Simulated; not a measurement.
From a trial cell to the properties of BiF3-type RaAg3

Method: PBEsol, scalar-relativistic; no spin polarisation; PAW, 600 eV, 8×8×8 k-mesh, Gaussian smearing of 0.05 eV; PAW files: the program's generated set soft_2.

The structure was built from a prototype; whether the compound forms in it isn't claimed.

The start:

```
Ra Ag
1.0
     0.00000    3.90901    3.90901
     3.90901    0.00000    3.90901
     3.90901    3.90901    0.00000
Ra Ag
1 3
Direct
  0.00000 0.00000 0.00000
  0.50000 0.50000 0.50000
  0.25000 0.25000 0.25000
  0.75000 0.75000 0.75000
```

The first steps of the search for zero pressure:

| run | level | k-mesh | kind | V (Å³/atom) | P (GPa) | gap on the mesh (eV) |
| --- | --- | --- | --- | --- | --- | --- |
| 1 | PBEsol | 8×8×8 | fixed cell | 29.87 | -3.9 | metal |
| 2 | PBEsol | 8×8×8 | fixed cell | 29.09 | -3.3 | metal |

Problem. At which volume does PBEsol reach zero pressure?

Solution. 26.14 Å³/atom, about 12.5 % under the start.

The steps that followed:

| run | level | k-mesh | kind | V (Å³/atom) | P (GPa) | E − E(final) (meV/atom) | gap on the mesh (eV) |
| --- | --- | --- | --- | --- | --- | --- | --- |
| 3 | PBEsol | 8×8×8 | fixed cell | 27.64 | -2.0 | 9.8 | metal |
| 4 | PBEsol | 8×8×8 | fixed cell | 26.25 | -0.2 | 0.1 | metal |
| 5 | PBEsol | 8×8×8 | fixed cell | 26.14 | 0.0 | 0.0 | metal |

The cell is relaxed to zero pressure at this level.

The final structure (symmetry read at 0.01 Å). It takes space group Fm-3m (No. 225, cubic). The conventional cell has a = 7.479 Å, b = 7.479 Å, c = 7.479 Å, α = 90.00°, β = 90.00°, γ = 90.00°. Around Ra (site symmetry m-3m) lie 8 Ag at 3.24 Å. Around Ag (site symmetry m-3m) lie 8 Ag at 3.24 Å. Ag (site symmetry -43m) has 4 Ra at 3.24 Å and 4 Ag at 3.24 Å as nearest neighbours. (Shells end 15 % past the nearest neighbour.)

At the final geometry the gap, band path included, is zero (metallic). The equation of state gives B0 = 41 GPa and B0′ = 5.2. Against the elements' standard states, run alike and uncorrected, the formation energy is 0.17 eV/atom, so this structure is unstable against them at this level. The runs in the table took roughly 1.2 core-minutes.

**What lies behind the numbers.**

With 77 valence electrons in the calculation's cell and no magnetic order, the bands, two electrons each, can't all be full or empty: band theory demands a metal.

For elements this heavy, spin–orbit coupling would shift levels and gaps; it isn't included here.
